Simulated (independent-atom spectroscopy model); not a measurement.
**Simulated characterisation of NdCoSi**

Density 6.756 g/cm³ (from a DFT-relaxed cell); formula mass 231 g/mol; mass fractions Nd 62.4 %, Co 25.5 %, Si 12.1 %.

**Photoelectron survey.** Simulated survey. Each area is atoms × Dirac-Hartree-Slater cross section × dipole angular factor (unpolarised light) × TPP-2M mean free path, with flat transmission and tabulated elemental binding energies, so there are no chemical shifts. The TPP-2M gap parameter is set to 0, which shortens the paths if the solid is an insulator. At this photon energy non-dipole terms are ignored and TPP-2M is extrapolated. Listed are full shells bound by more than 14 eV, with kinetic energy above 150 eV and area above 1 % of the strongest (a doublet is listed only if both partners pass the cuts on binding and kinetic energy, and then whole if its stronger partner passes 1 %); Auger lines and the 2s levels of N, O and F are left out, and shallow levels are bands in real solids.

Conditions: photon energy 9251.7 eV, 60° between source and analyser.

Peaks as binding energy (eV) (assignment, relative intensity): 21.1 (Nd 5p, 1.9), 37.5 (Nd 5s, 1.1), 101.0 (Co 3s, 2.0), 120.5 (Nd 4d, 4.6), 149.7 (Si 2s, 1.2), 224.6 (Nd 4p3/2, 8.2), 243.3 (Nd 4p1/2, 4.8), 319.2 (Nd 4s, 6.0), 778.1 (Co 2p3/2, 5.2), 793.2 (Co 2p1/2, 2.8), 925.1 (Co 2s, 12.9), 980.4 (Nd 3d5/2, 12.8), 1003.3 (Nd 3d3/2, 9.5), 1297.0 (Nd 3p3/2, 35.1), 1403.0 (Nd 3p1/2, 20.4), 1575.0 (Nd 3s, 22.2), 1839.0 (Si 1s, 15.1), 6208.0 (Nd 2p3/2, 100.0), 6722.0 (Nd 2p1/2, 51.2), 7126.0 (Nd 2s, 33.6), 7709.0 (Co 1s, 45.2).

**Electron-excited X-ray lines.** Calculated thin-foil intensities (RBEB ionisation, xraylib yields and rates) for an ideal detector. Only a fixed set of main lines is modelled (Kα, Kβ; from Sc Lℓ, Lη, Lα, Lβ1-4,6,15, Lγ1-3; from Gd Mα and Mβ, which are rough), and Siegbahn partners within 80 eV are merged at their weighted mean. Lines under 0.5 % are left out.

Conditions: 100 keV beam, spectrum up to 20 keV.

| energy (keV) | assignment | relative intensity |
| --- | --- | --- |
| 0.678 | Co Lℓ | 8.3 |
| 0.693 | Co Lη | 2.2 |
| 0.776 | Co Lα1,2 | 94.4 |
| 0.791 | Co Lβ1 | 27.0 |
| 0.866 | Co Lβ3,4 | 5.2 |
| 1.740 | Si Kα1,2 | 95.4 |
| 1.836 | Si Kβ1,3 | 2.6 |
| 4.633 | Nd Lℓ | 3.9 |
| 5.146 | Nd Lη | 1.2 |
| 5.228 | Nd Lα1,2 | 97.3 |
| 5.722 | Nd Lβ1 | 42.3 |
| 5.723 | Nd Lβ4 | 6.4 |
| 5.829 | Nd Lβ3 | 9.5 |
| 5.893 | Nd Lβ6 | 0.89 |
| 6.090 | Nd Lβ2,15 | 16.0 |
| 6.604 | Nd Lγ1 | 7.2 |
| 6.894 | Nd Lγ2,3 | 3.7 |
| 6.925 | Co Kα1,2 | 100.0 |
| 7.649 | Co Kβ1,3 | 13.5 |

**X-ray fluorescence.** Calculated with the Sherman equation for a thick sample under monochromatic light: primary fluorescence only, ideal detector. Only a fixed set of main lines is modelled (Kα, Kβ; from Sc Lℓ, Lη, Lα, Lβ1-4,6,15, Lγ1-3; from Gd Mα and Mβ, which are rough), and Siegbahn partners within 80 eV are merged at their weighted mean. Lines under 1 keV or 0.3 % are left out.

Conditions: 17.479 keV photons, incidence 30°, take-off 60° from the surface.

```
energy (keV)  assignment  relative intensity  depth (μm)
       4.633       Nd Lℓ                 2.0         3.3
       5.146       Nd Lη                0.98         4.0
       5.228    Nd Lα1,2                62.7         4.2
       5.722      Nd Lβ1                43.8         4.9
       5.723      Nd Lβ4                 8.6         4.9
       5.829      Nd Lβ3                13.2         5.1
       5.893      Nd Lβ6                0.72         5.2
       6.090   Nd Lβ2,15                13.7         5.5
       6.604      Nd Lγ1                 5.2         3.5
       6.894    Nd Lγ2,3                 3.1         3.0
       6.925    Co Kα1,2               100.0         3.0
       7.649    Co Kβ1,3                14.8         3.3
```

The depth is the 1/e sampling depth of each line in this geometry.
